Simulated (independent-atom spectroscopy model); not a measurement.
X-ray fluorescence of GdHSe

Material: GdHSe, density 7.622 g/cm³ (from a DFT-relaxed cell). Calculated with the Sherman equation for a thick sample under monochromatic light: primary fluorescence only, ideal detector. Only a fixed set of main lines is modelled (Kα, Kβ; from Sc Lℓ, Lη, Lα, Lβ1-4,6,15, Lγ1-3; from Gd Mα and Mβ, which are rough), and Siegbahn partners within 80 eV are merged at their weighted mean. Lines under 1 keV or 0.3 % are left out.

Conditions: 8.048 keV photons, incidence 30°, take-off 60° from the surface.

| energy (keV) | assignment | relative intensity | depth (μm) |
| --- | --- | --- | --- |
| 1.185 | Gd Mα1,2 | 1.6 | 0.53 |
| 1.217 | Gd Mβ | 0.41 | 0.33 |
| 5.362 | Gd Lℓ | 3.7 | 1.4 |
| 6.050 | Gd Lη | 1.5 | 1.6 |
| 6.054 | Gd Lα1,2 | 100.0 | 1.6 |
| 6.713 | Gd Lβ1 | 59.2 | 1.7 |
| 6.867 | Gd Lβ6 | 1.1 | 1.7 |
| 7.102 | Gd Lβ2,15 | 18.8 | 1.8 |
| 7.790 | Gd Lγ1 | 9.2 | 1.5 |

The depth is the 1/e sampling depth of each line in this geometry.

No peak is listed for H, Se: its lines are not excited, lie outside the range or fall under the cut.
